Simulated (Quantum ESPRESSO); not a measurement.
## NBSi2Ge4 (input and log of a self-consistent run)

Simulated, not a measurement. The program is pw.x of Quantum ESPRESSO 7.5 (plane-wave density functional theory). The cell is made up: 8 atoms on a zincblende/diamond lattice, with randomly drawn elements, strain and displacements, not relaxed. PseudoDojo standard norm-conserving files (v0.5 for PBE, v0.4.1 for LDA and PBEsol) set the functional; there is no spin polarisation, spin-orbit coupling or dispersion term, and the masses in the input are unused placeholders.

Input:

```
&control calculation='scf', pseudo_dir='./dojo.nc.sr.pbe.v0_5.standard.upf', outdir='./o', disk_io='low', tprnfor=.true., tstress=.true. /
&system ibrav=0, nat=8, ntyp=4, nbnd=46, ecutwfc=84.00895049, nosym=.true., tot_charge=0,
 occupations='smearing', smearing='fd', degauss=0.0073498644
/
&electrons conv_thr=7.350e-09, electron_maxstep=60, /
ATOMIC_SPECIES
B 1.0 B.upf
Ge 1.0 Ge.upf
N 1.0 N.upf
Si 1.0 Si.upf
CELL_PARAMETERS angstrom
5.7482 0.0 0.0
0.0 5.7482 0.0
0.0 0.0 5.7482
ATOMIC_POSITIONS angstrom
N -0.0068 -0.027 0.0349
B -0.1278 3.0084 2.9251
Si 2.8934 -0.0576 2.9435
Si 2.8459 2.9444 -0.12
Ge 1.4473 1.3782 1.4043
Ge 1.4508 4.4013 4.3478
Ge 4.3929 1.4493 4.2848
Ge 4.2842 4.2951 1.3789
K_POINTS automatic
6 6 6 1 1 1
```

The log is shortened where brackets say so; the opening notice, blank lines, dates and the lines on written files are dropped, and the path of the files is cut. It prints rydbergs, bohrs and kilobars, and counts compression as positive stress.

```
     Program PWSCF v.7.5
     Parallel version (MPI & OpenMP), running on       4 processor cores
     Number of MPI processes:                 4
     Threads/MPI process:                     1
     [start-up lines left out]
     bravais-lattice index     =            0
     lattice parameter (alat)  =      10.8625  a.u.
     unit-cell volume          =    1281.7172 (a.u.)^3
     number of atoms/cell      =            8
     number of atomic types    =            4
     number of electrons       =        72.00
     number of Kohn-Sham states=           46
     kinetic-energy cutoff     =      84.0090  Ry
     charge density cutoff     =     336.0358  Ry
     scf convergence threshold =      7.3E-09
     mixing beta               =       0.7000
     number of iterations used =            8  plain     mixing
     Exchange-correlation= PBE
                           (   1   4   3   4   0   0   0)
     [axes and pseudopotential details left out]
   Cartesian axes
     site n.     atom                  positions (alat units)
         1        N      tau(   1) = (  -0.0011830  -0.0046971   0.0060715  )
         2        B      tau(   2) = (  -0.0222330   0.5233638   0.5088723  )
         3        Si     tau(   3) = (   0.5033576  -0.0100205   0.5120733  )
         4        Si     tau(   4) = (   0.4950941   0.5122299  -0.0208761  )
         5        Ge     tau(   5) = (   0.2517832   0.2397620   0.2443026  )
         6        Ge     tau(   6) = (   0.2523921   0.7656832   0.7563759  )
         7        Ge     tau(   7) = (   0.7642218   0.2521311   0.7454160  )
         8        Ge     tau(   8) = (   0.7453116   0.7472078   0.2398838  )
     number of k points=   108  Fermi-Dirac smearing, width (Ry)=  0.0073
     Number of k-points >= 100: set verbosity='high' to print them.
     Dense  grid:   133387 G-vectors     FFT dimensions: (  64,  64,  64)
     Estimated max dynamical RAM per process >     497.90 MB
     Estimated total dynamical RAM >       1.85 GB
     Initial potential from superposition of free atoms
     starting charge      71.9952, renormalised to      72.0000
     Starting wfcs are   52 randomized atomic wfcs
     total cpu time spent up to now is        7.3 secs
     per-process dynamical memory:   420.3 Mb
     Self-consistent Calculation
     iteration #  1     ecut=    84.01 Ry     beta= 0.70
     Davidson diagonalization with overlap
     ethr =  1.00E-02,  avg # of iterations =  3.0
     Threshold (ethr) on eigenvalues was too large:
     Diagonalizing with lowered threshold
     Davidson diagonalization with overlap
     ethr =  9.41E-04,  avg # of iterations =  1.6
     total cpu time spent up to now is       37.9 secs
     total energy              =    -757.28722014 Ry
     estimated scf accuracy    <       0.67319175 Ry
     iteration #  2     ecut=    84.01 Ry     beta= 0.70
     Davidson diagonalization with overlap
     ethr =  9.35E-04,  avg # of iterations =  7.0
     total cpu time spent up to now is       56.9 secs
     total energy              =    -757.03523426 Ry
     estimated scf accuracy    <       5.22763409 Ry
     iteration #  3     ecut=    84.01 Ry     beta= 0.70
     Davidson diagonalization with overlap
     ethr =  9.35E-04,  avg # of iterations =  4.9
     total cpu time spent up to now is       77.1 secs
     total energy              =    -757.63396742 Ry
     estimated scf accuracy    <       0.13206443 Ry
     iteration #  4     ecut=    84.01 Ry     beta= 0.70
     Davidson diagonalization with overlap
     ethr =  1.83E-04,  avg # of iterations =  3.1
     total cpu time spent up to now is       94.4 secs
     total energy              =    -757.65760533 Ry
     estimated scf accuracy    <       0.03882046 Ry
     iteration #  5     ecut=    84.01 Ry     beta= 0.70
     Davidson diagonalization with overlap
     ethr =  5.39E-05,  avg # of iterations =  3.0
     total cpu time spent up to now is      112.0 secs
     total energy              =    -757.66383214 Ry
     estimated scf accuracy    <       0.00529739 Ry
     [iterations 6 to 7 left out]
     iteration #  8     ecut=    84.01 Ry     beta= 0.70
     Davidson diagonalization with overlap
     ethr =  1.20E-07,  avg # of iterations =  2.4
     total cpu time spent up to now is      160.2 secs
     total energy              =    -757.66476476 Ry
     estimated scf accuracy    <       0.00000139 Ry
     iteration #  9     ecut=    84.01 Ry     beta= 0.70
     Davidson diagonalization with overlap
     ethr =  1.93E-09,  avg # of iterations =  4.7
     total cpu time spent up to now is      180.7 secs
     total energy              =    -757.66476548 Ry
     estimated scf accuracy    <       0.00000035 Ry
     iteration # 10     ecut=    84.01 Ry     beta= 0.70
     Davidson diagonalization with overlap
     ethr =  4.80E-10,  avg # of iterations =  2.0
     total cpu time spent up to now is      197.1 secs
     total energy              =    -757.66476555 Ry
     estimated scf accuracy    <       0.00000005 Ry
     iteration # 11     ecut=    84.01 Ry     beta= 0.70
     Davidson diagonalization with overlap
     ethr =  7.31E-11,  avg # of iterations =  2.1
     total cpu time spent up to now is      213.0 secs
     total energy              =    -757.66476557 Ry
     estimated scf accuracy    <       0.00000001 Ry
     iteration # 12     ecut=    84.01 Ry     beta= 0.70
     Davidson diagonalization with overlap
     ethr =  1.79E-11,  avg # of iterations =  2.1
     total cpu time spent up to now is      229.2 secs
     End of self-consistent calculation
     [lines on levels left out]
!    total energy              =    -757.66476557 Ry
     estimated scf accuracy    <          7.0E-10 Ry
     smearing contrib. (-TS)   =      -0.00657867 Ry
     internal energy E=F+TS    =    -757.65818690 Ry
     The total energy is F=E-TS. E is the sum of the following terms:
     one-electron contribution =    -433.50187406 Ry
     hartree contribution      =     254.37263356 Ry
     xc contribution           =    -187.96606397 Ry
     ewald contribution        =    -390.56288243 Ry
     convergence has been achieved in  12 iterations
     Forces acting on atoms (cartesian axes, Ry/au):
     atom    1 type  3   force =     0.01089555    0.00980773   -0.00175441
     atom    2 type  1   force =     0.01221128   -0.00507526    0.00184160
     atom    3 type  4   force =     0.01146908    0.02715450   -0.02368288
     atom    4 type  4   force =     0.01012416   -0.03187823    0.02639889
     atom    5 type  2   force =    -0.04825326    0.01172377    0.00160879
     atom    6 type  2   force =    -0.09481816   -0.01978553   -0.01597238
     atom    7 type  2   force =     0.03886612    0.01483006   -0.01118189
     atom    8 type  2   force =     0.05950522   -0.00677703    0.02274227
     Total force =     0.147332     Total SCF correction =     0.000101
     Computing stress (Cartesian axis) and pressure
          total   stress  (Ry/bohr**3)                   (kbar)     P=     -119.22
  -0.00081959  -0.00004253  -0.00002718         -120.57       -6.26       -4.00
  -0.00004253  -0.00080023   0.00000723           -6.26     -117.72        1.06
  -0.00002718   0.00000723  -0.00081141           -4.00        1.06     -119.36
     init_run     :      7.04s CPU      7.29s WALL (       1 calls)
     electrons    :    221.00s CPU    221.84s WALL (       1 calls)
     forces       :      2.30s CPU      2.30s WALL (       1 calls)
     stress       :      7.76s CPU      7.77s WALL (       1 calls)
     [timing details left out]
     PWSCF        :   3m58.21s CPU   3m59.35s WALL
     JOB DONE.
```

In other units: free energy -10308.554 eV for the cell, pressure -11.92 GPa, largest force component 2.438 eV/Å. A rerun of a related cell, with the same atoms placed differently, at 1437 eV and a 8 x 8 x 8 mesh moved values by no more than 0.002 eV in energy, 0.02 GPa in stress and 0.013 eV/Å in force.